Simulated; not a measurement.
Given:

MgS:
```
CELL_PARAMETERS angstrom
      0.00000     2.60157     2.60157
      2.60157     0.00000     2.60157
      2.60157     2.60157     0.00000
ATOMIC_POSITIONS crystal
  S  0.00000 0.00000 0.00000
  Mg 0.50000 0.50000 0.50000
```

This is the r²SCAN-relaxed structure.

Problem. All from the unnamed program at the r²SCAN level (PAW), unless another level is named. Estimate the Born charges (a third of the trace).

Solution. S -2.31, Mg +2.31 e.

Problem. Predict the static dielectric constant ε0 (ions relaxed, cell fixed).

Solution. 14.5.

Problem. What about the electronic dielectric constant ε∞ (DFPT)?

Solution. 4.90.

Problem. What about the Bader charges?

Solution. S -1.71, Mg +1.71 e.

Space group Fm-3m (rock salt). The cell was relaxed with r²SCAN under the symmetry of its start; phonons on a q-mesh show no instability.

Potentials: the later of the program's two PAW sets.
